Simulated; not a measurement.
## Ti started on an O site and O started on a Ti site, 6.84 Å apart on the ideal sites in rutile TiO2, 72 atoms, charge 0

Theory: DFT, PBEsol, PAW, plane waves.

Command:

```sh
dft run in.yaml --threads 2 --pin off --max-ram 30400MiB --runs-dir r --events-out ev --progress --plain --backend cuda --devices 0, --max-vram 18GiB
```

The input less its lattice and atoms:

```yaml
crystal:
  symmetry: { detect: false }
kpoints:
  mp_grid: { grid: [1, 1, 1], shift: [0.25, 0.25, 0.25] }
hamiltonian:
  xc: pbesol
scf:
  occupations: { method: fermi_dirac, width: 0.01 }
relax:
  f_tol: 0.03
  max_steps: 80
  escape_saddle: false
  adjacent_minimum: "off"
output:
  forces: true
  eigenvalues: true
  populations: true
  write_density: true
  write_potential: true
  elf: true
  volumetric_format: npy
```

Start:

```
O Ti
1.0
     9.18283    0.00000    0.00000
     0.00000    9.18283    0.00000
     0.00000    0.00000    8.81661
O Ti
48 24
Direct
  0.99470 0.00113 0.99990
  0.14783 0.15121 0.99618
  0.15348 0.15003 0.33263
  0.15551 0.15391 0.66604
  0.15166 0.65242 0.00222
  0.15221 0.65290 0.33465
  0.15413 0.65131 0.66846
  0.65358 0.15418 0.99944
  0.65084 0.15463 0.33291
  0.65371 0.15402 0.66590
  0.65035 0.64868 0.00061
  0.64974 0.65253 0.33633
  0.65268 0.65385 0.66479
  0.34577 0.34732 0.00011
  0.34855 0.35023 0.33054
  0.34563 0.34804 0.66583
  0.34881 0.84658 0.99797
  0.35114 0.84159 0.33406
  0.34685 0.84588 0.66746
  0.84867 0.34837 0.99923
  0.84395 0.34989 0.33787
  0.84415 0.34973 0.66766
  0.84817 0.84964 0.99794
  0.85016 0.84597 0.33243
  0.84833 0.84570 0.66578
  0.09624 0.40120 0.16821
  0.09946 0.40536 0.50089
  0.09547 0.40021 0.83869
  0.09618 0.89916 0.16137
  0.09922 0.90275 0.49769
  0.09772 0.90374 0.83485
  0.59804 0.40362 0.16769
  0.59410 0.40565 0.83197
  0.60036 0.90238 0.16357
  0.59898 0.90164 0.49641
  0.59992 0.90109 0.83647
  0.40099 0.09692 0.16920
  0.39991 0.09549 0.49775
  0.40535 0.09600 0.83348
  0.40676 0.59525 0.16580
  0.40511 0.59847 0.49722
  0.40458 0.59238 0.83252
  0.90364 0.09667 0.16718
  0.90328 0.09701 0.50200
  0.90041 0.10105 0.83183
  0.90442 0.60059 0.16548
  0.90066 0.59797 0.49793
  0.89937 0.59903 0.83154
  0.00336 0.99893 0.33300
  0.00417 0.00359 0.66385
  0.99815 0.50095 0.99942
  0.99651 0.50360 0.33095
  0.99766 0.49984 0.66253
  0.49767 0.99943 0.99949
  0.49832 0.00089 0.33226
  0.49792 0.00386 0.66480
  0.49898 0.49908 0.99864
  0.50054 0.50139 0.33314
  0.49831 0.50088 0.66779
  0.25240 0.24960 0.16986
  0.25063 0.24988 0.49731
  0.24889 0.24882 0.83284
  0.24833 0.74934 0.16882
  0.24933 0.74927 0.50121
  0.24900 0.74934 0.83065
  0.75041 0.24957 0.16270
  0.75050 0.24483 0.50245
  0.74936 0.25204 0.83822
  0.75315 0.75272 0.16424
  0.75208 0.74996 0.50401
  0.74815 0.74824 0.83596
  0.60094 0.40124 0.50489
```

Steps:

```tsv
step	energy less the first (eV)	largest force component (eV/Å)
start	0.000	4.314
1	-3.701	3.538
2	-7.247	2.160
3	-9.308	1.946
4	-10.905	2.350
5	-12.339	2.507
6	-13.416	1.174
7	-14.232	2.532
8	-15.084	1.131
9	-15.806	0.611
10	-16.418	1.207
11	-16.641	1.744
12	-16.802	2.339
13	-17.134	0.587
14	-17.234	0.868
15	-17.333	0.606
16	-17.481	0.406
17	-17.539	0.793
18	-17.640	0.725
19	-17.823	0.393
20	-17.968	0.703
21	-17.973	1.058
22	-18.114	0.379
23	-18.152	0.327
24	-18.189	0.113
25	-18.193	0.107
26	-18.198	0.050
27	-18.198	0.041
28	-18.198	0.030
```

End:

```
O Ti
1.0
     9.18283    0.00000    0.00000
     0.00000    9.18283    0.00000
     0.00000    0.00000    8.81661
O Ti
48 24
Cartesian
  8.5838 1.2731 1.1950
  1.5606 1.3672 0.0082
  1.4942 1.3930 2.8886
  1.5177 1.4358 5.8034
  1.3568 6.0241 8.7844
  1.3625 6.0001 2.9003
  1.6235 5.8221 5.8449
  6.1104 1.2912 8.8092
  5.8248 1.6382 3.1247
  5.8879 1.5544 5.8097
  6.0382 5.9320 8.7726
  6.0136 5.8700 2.8520
  5.7296 5.4645 5.5068
  3.2170 3.2110 8.7132
  3.3018 3.1849 2.8824
  3.5758 3.4105 5.5351
  3.1557 7.8882 0.0205
  3.1669 7.8927 2.8550
  3.3586 7.5817 5.8294
  7.8231 3.2457 8.8106
  7.7952 3.1691 2.9827
  7.5545 3.3091 5.7859
  7.8126 7.6926 8.8084
  7.8232 7.5932 3.0024
  7.7467 7.6427 5.8236
  0.9557 3.6878 1.4408
  0.9233 3.6388 4.3738
  0.8954 3.6125 7.2925
  0.8396 8.1951 1.4970
  0.9136 8.3046 4.2925
  0.9835 8.2718 7.1565
  5.5166 3.6774 1.4000
  5.6259 3.4559 7.5925
  5.4913 8.2319 1.4827
  5.5590 8.2698 4.3573
  5.5517 8.2287 7.2980
  3.8269 0.9442 1.4196
  3.6798 0.8114 4.4381
  3.7570 0.8585 7.2913
  3.6446 5.5077 1.3245
  3.6143 5.6647 3.9481
  3.6636 5.6827 7.5729
  7.5986 0.4519 1.7953
  8.3813 0.7736 4.3441
  8.3358 0.9191 7.0284
  8.3106 5.4270 1.4379
  8.3332 5.4453 4.4147
  8.3402 5.4667 7.2712
  0.0659 0.0470 2.7069
  9.1471 8.9508 5.8791
  0.0351 4.5478 8.7825
  0.0612 4.6453 2.9098
  0.0800 4.5838 5.8360
  4.6876 9.1509 0.0334
  4.5564 0.0409 2.9582
  4.6470 9.1323 5.8992
  4.6379 4.6019 8.6942
  4.4630 4.6864 2.6311
  3.7322 5.3579 5.7560
  2.3758 2.3427 1.4063
  2.3052 2.2492 4.3599
  2.2470 2.1267 7.4384
  2.1780 7.0157 1.4301
  2.2392 7.0387 4.3159
  2.2069 7.0323 7.4426
  6.8746 2.3152 1.5534
  7.1786 2.0258 4.3699
  7.1587 2.1129 7.4974
  6.9750 6.9011 1.4880
  6.8165 6.7731 4.3396
  7.0279 6.9033 7.4982
  5.4846 3.5917 5.8601
```

Self-consistency was reached.

Time: 2.2 min of wall time on one NVIDIA H100 with 2 processor threads, on a host shared with other runs; peak host memory 1.2 GiB.

**Question.** How much energy did the relaxation gain, and which atom moved most?

**Answer.** 18.20 eV in 28 steps, from a start with small random displacements; atom 1 (O) moved 1.82 Å, the median atom 0.13 Å (drift of the whole cell removed).

The run had no spin, and a state with a moment may lie lower. The one k point has no symmetry partners, which can distort the end along one axis.
